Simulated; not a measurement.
Input:

Rb2S:
```
Rb2S
1.0
    0.00000     3.91625     3.91625
    3.91625     0.00000     3.91625
    3.91625     3.91625     0.00000
Rb S
2 1
Direct
  0.75000   0.75000   0.75000
  0.25000   0.25000   0.25000
  0.00000   0.00000   0.00000
```

This is the PBE-relaxed structure.

**Question.** All from plane-wave PAW PBE, unless another level is named. Give the smallest direct gap on the standard path.

**Answer.** 2.31 eV.

**Question.** Predict the band gap.

**Answer.** 1.96 eV (indirect).

**Question.** Predict the valence-band maximum.

**Answer.** at X.

**Question.** What about the conduction-band minimum?

**Answer.** at Γ.

Space group Fm-3m (anti-fluorite). The first step of the workflow began from a Materials Project structure, measured or hypothetical; the Crystallography Open Database files this formula in space group No. 225, but the cells were not matched. Its standing as an ambient phase is unchecked. The cell was relaxed with PBE under the symmetry of its start; its stability against distortions is not shown here. Scalar-relativistic: spin–orbit coupling is off unless named, which matters more the heavier the elements.

Potentials: the later of the program's two PAW sets.
